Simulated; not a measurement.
MgO:
```yaml
crystal:
  lattice:
    - [5.51074, 0.00000, 0.00000]
    - [0.00000, 5.51074, 0.00000]
    - [0.00000, 0.00000, 3.27642]
  atoms:
    - { symbol: Mg, position: [0.32053, 0.67947, 0.00000] }
    - { symbol: Mg, position: [0.67947, 0.32053, 0.00000] }
    - { symbol: Mg, position: [0.82053, 0.82053, 0.50000] }
    - { symbol: Mg, position: [0.17947, 0.17947, 0.50000] }
    - { symbol: O, position: [0.31657, 0.31657, 0.00000] }
    - { symbol: O, position: [0.68343, 0.68343, 0.00000] }
    - { symbol: O, position: [0.18343, 0.81657, 0.50000] }
    - { symbol: O, position: [0.81657, 0.18343, 0.50000] }
```

Relaxed with PBEsol.

**Question.** Decompose the optical modes at the zone centre into irreducible representations, and say which are infrared and Raman allowed.

**Answer.** Point group 4/mmm: Γ_opt = 2A1g + 2A2g + A2u + 2B1g + 2B1u + 2B2g + 2Eg + 3Eu. Infrared: A2u, Eu. Raman: A1g, B1g, B2g, Eg.

**Question.** Assign frequencies (DFPT, PBEsol in a plane-wave PAW code; without the LO–TO term).

**Answer.** B1g 103, Eg 152, B1u 260, A1g 305, Eu 356, A2g 356, B1g 376, A2g 456, Eu 463, B2g 466, Eu 515, Eg 542, B1u 550, A2u 555, A1g 566, B2g 602 cm⁻¹.

Subscripts of B labels follow the axes of the standard setting.

Space group P4_2/mnm. The start of the workflow was typed in or built on a structure type; neither database checked (COD, Materials Project) lists it. It is not the phase usual at ambient conditions (space group No. 225). The PBEsol relaxation kept the symmetry of its start; whether a distortion lowers the energy is not shown.

Potentials: the earlier of the program's two PAW sets. The files were generated under PBE; for other functionals the program regenerates the frozen cores, and for LDA and PBEsol the local potential too.
